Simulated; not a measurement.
Monolayer Al (flat triangular-type, P6/mmm in the vacuum cell, 1 atoms) under equal strain ε along x and y, atoms relaxed, DFT-r²SCAN+D4 with PAW potentials. Strained cells keep size and symmetry, so buckling is not allowed; words on stability below refer to the unstrained layer.

```tsv
ε (%)	tension xx (N/m)
-4	-4.17
-2	?
0	0.00
2	1.51
4	2.73
```

Q: Fit the shown tensions and predict the withheld one.

A: A parabola gives σ = -0.02 + 86.1ε + (-442)ε² N/m, whose slope estimates C11 + C12. At ε = -0.02 that is -1.92 N/m. The run itself gave -1.81 N/m.

The layer was typed in or built on a layer type; whether it exists free-standing was not checked. It is flat by the symmetry kept. The cell was relaxed with r²SCAN+D4 under the symmetry of its start; whether a distortion lowers the energy is not shown. The pairwise dispersion correction was not fitted to metals.

Potentials: the later of the program's two PAW sets.
